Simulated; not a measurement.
## NaCmSe₂ in the NaFeO2-type structure

Method: PBE+U (U_eff = 2 eV on Cm 5f), scalar-relativistic; collinear spin; PAW, 420 eV, Γ-centred 6×6×6 mesh, 0.05 eV Gaussian smearing. The datasets are the program's generated set soft_2.

```yaml
crystal:
  lattice:
    - [2.11889, 1.22334, 7.01127]
    - [-2.11889, 1.22334, 7.01127]
    - [0.00000, -2.44668, 7.01127]
  atoms:
    - { symbol: Na, position: [0.50000, 0.50000, 0.50000] }
    - { symbol: Cm, position: [0.00000, 0.00000, 0.00000] }
    - { symbol: Se, position: [0.25547, 0.25547, 0.25547] }
    - { symbol: Se, position: [0.74453, 0.74453, 0.74453] }
```

The structure was built from a prototype; whether the compound forms in it isn't claimed.

Magnetic state: ferromagnetic, site spin moments Cm 6.77 μB.

Cell and atoms are those of this level's equilibrium.

Path: Γ–T–H2 | H0–L–Γ–S0 | S2–F–Γ, with Γ = (0.000, 0.000, 0.000), T = (0.500, 0.500, 0.500), H2 = (0.813, 0.187, 0.500), H0 = (0.500, -0.187, 0.187), L = (0.500, 0.000, 0.000), S0 = (0.343, -0.343, 0.000), S2 = (0.657, 0.000, 0.343), F = (0.500, 0.000, 0.500) in reciprocal vectors of the calculation's cell.

**Question.** Is it a metal or an insulator, and if it has a gap, where are the band edges on this path?

**Answer.** An insulator with a gap of 1.40 eV on the path, the valence band topping at Γ and the conduction band bottoming at F; the smallest direct gap is 2.18 eV.

Bands as a text map, energy in eV from the Fermi level (dashes), each leg drawn with the same width, + spin up, o spin down, # both:
```
  4.86 |        +++ooo##+   #+####+        +   ##o  oo  o+#  + 
  4.57 |++++#####oo  +  oooooo###o#+#++++ o# oo  +##+    #+# ++
  4.29 |oooo       o+ ### ooo+   o o oooo##    ++ #o +  +o#o#oo
  4.00 |  ++++###+++     #o#+    + o#     + +o#oooo#####o+ +   
  3.71 |++   o+  oo+++  oo+ ++++++# o++++# #o#       o +#o ##++
  3.43 |    o+  +o+   ##oo#+++++  +# o    +o#oo     ++#o++o o  
  3.14 |oooo+   o++  ooo++ +      + +oooooo# + ##++++++++ +oooo
  2.86 |ooooooooo#ooo   +++o       +oooooo   ++++o       ++++oo
  2.57 |  ++oo  o     ++ +  o       #+   #+ +++   oo       +#  
  2.29 |+#oo  oo+    ++++ +  o    oo #++#++++  ++   o     oo+#+
  2.00 |###########+++     +  oooooooo####++     +   oooooooo##
  1.71 |#########ooooooooooo#ooooooo#####ooooooooo#ooooooooo###
  1.43 |ooooooooooooooooooooo#oooo##ooooooooooooooo#ooooooo#ooo
  1.14 |                      ++++                  +    ++    
  0.86 |                                             ++ +      
  0.57 |                                               +       
  0.29 |                                                       
  0.00 |-------------------------------------------------------
 -0.29 |                                                       
 -0.57 |++                             +                      +
 -0.86 |+++++++++                   ++++++                  +++
 -1.14 |  +     ++ +               ++     +                + + 
 -1.43 |ooo#ooooo++ +         ++++++o#ooo##+        ++ ++++oooo
 -1.71 |  o +   o##oo#++     +ooo#oo o    o#+    ###oo+++#oo+o 
 -2.00 |   o ++++o####oo##o######o  +    o oo ###    #ooo      
 -2.29 |    o   oo o  #######o      o     ###############oo+o  
 -2.57 |########++#######o#  +############+ ##########+++#+####
 -2.86 |       o+    #oo o#######+#o#++ ++oo##o   #       oo#+ 
        Γ      T      HH       L       Γ       SS      F      Γ
```

Formal charges Na⁺, Cm³⁺, Se²⁻ leave Cm³⁺ with an open 5f⁷ shell. A part-filled shell gives a gap only if something splits it: here on each such atom exchange fills one spin channel and leaves the other empty, so the half-filled shell acts almost as a closed one, and the gap is 1.40 eV.

Within 0.6 eV of the edges the projected states are 89 % Se 4p at the top of the valence band and 81 % Cm 6d at the bottom of the conduction band. The lowest excitation takes an electron from Se back to Cm, as in polar semiconductors.

For elements this heavy, spin–orbit coupling would shift levels and gaps; it isn't included here. The run wasn't fully tested for a lower electronic state. Site moments are of spin, integrated over atomic spheres.

A run of the calculation behind this (4 atoms in its input, 3 SCF iterations) took 54 s of wall time on 2 threads of Arm Neoverse V1, with a peak memory of 1 GiB. Command: `dft run input.yaml --threads 2 --pin off --max-ram 3072MiB --backend cpu --events-out ev --progress --plain --runs-dir out`. The host was shared, and the program was a development build.
